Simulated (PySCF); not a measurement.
## Data sheet of ClF2NbS (SMILES [F][Nb]([F])(=[S])[Cl])

```
quantity                         value                 level  conditions
--------------------------  ----------  --------------------  ----------
dipole moment                   0.89 D   HF/def2-TZVP, PySCF         [1]
dipole moment                   0.82 D  PBE/def2-TZVP, PySCF         [1]
highest occupied level       -11.14 eV   HF/def2-TZVP, PySCF         [1]
highest occupied level        -7.35 eV  PBE/def2-TZVP, PySCF         [1]
mean static polarisability  63.5 bohr³   HF/def2-TZVP, PySCF         [1]
mean static polarisability  71.2 bohr³  PBE/def2-TZVP, PySCF         [1]
orbital gap                   11.37 eV   HF/def2-TZVP, PySCF         [1]
orbital gap                    3.51 eV  PBE/def2-TZVP, PySCF         [1]
```

[1] gas phase, geometry B3LYP-D3(BJ)/def2-SVP.

Each value carries the errors of the level beside it; levels differ from row to row.
